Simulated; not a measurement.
An input:

Input:
```yaml
crystal:
  lattice:
    - [3.8559258896, 0.0, 0.0]
    - [0.0, 3.8559258896, 0.0]
    - [0.0, 0.0, 6.1182283888]
  atoms:
    - { symbol: Mg, position: [0.0, 0.5, 0.3185817669] }
    - { symbol: Mg, position: [0.5, 0.0, 0.6814182331] }
    - { symbol: Co, position: [0.0, 0.0, 0.0] }
    - { symbol: Co, position: [0.5, 0.5, 0.0] }
    - { symbol: Ge, position: [0.0, 0.5, 0.7756642428] }
    - { symbol: Ge, position: [0.5, 0.0, 0.2243357572] }
kpoints:
  mp_grid: { grid: [11, 11, 7] }
  band_path:
    path:
      - [[0.0, 0.0, 0.0], [0.0, 0.5, 0.0], [0.5, 0.5, 0.0], [0.0, 0.0, 0.0], [0.0, 0.0, 0.5], [0.0, 0.5, 0.5], [0.5, 0.5, 0.5], [0.0, 0.0, 0.5]]  # Γ-X-M-Γ-Z-R-A-Z
      - [[0.0, 0.5, 0.0], [0.0, 0.5, 0.5]]  # X-R
      - [[0.5, 0.5, 0.0], [0.5, 0.5, 0.5]]  # M-A
    npoints: 12
hamiltonian:
  xc: r2scan
  pseudopotentials: { kind: paw }
scf:
  n_extra_bands: 12
  convergence: { dr2_threshold: 0.0000000001 }
  occupations: { method: gaussian, width: 0.05 }
checkpoint: { write: metal.run }
output:
  forces: true
  stress: true
  eigenvalues: true
  cutoff_correction: 700 eV
  dos:
    e_range: [-15.0, 12.0]
    de: 0.05
    nscf_kmesh: { grid: [16, 16, 10] }
    projected: { site_lists: { cell: [Co, Ge, Mg] } }
```

How many symmetry operations and irreducible k-points will the run report?

16 operations, 84 of 847 k-points.

With a cutoff of 500 eV, how many plane waves at Γ?

2275.

It took roughly 2.0 core-minutes on shared server cores.

Space group P4/nmm. The workflow started from a Materials Project entry (that database holds measured and hypothetical structures alike); the Crystallography Open Database copy checked does not list it. Its standing as an ambient phase is unchecked. The r²SCAN relaxation kept the symmetry of its start; whether a distortion lowers the energy is not shown. The run is not spin-polarised.

Potentials: the later of the program's two PAW sets.

The program is a plane-wave DFT code.
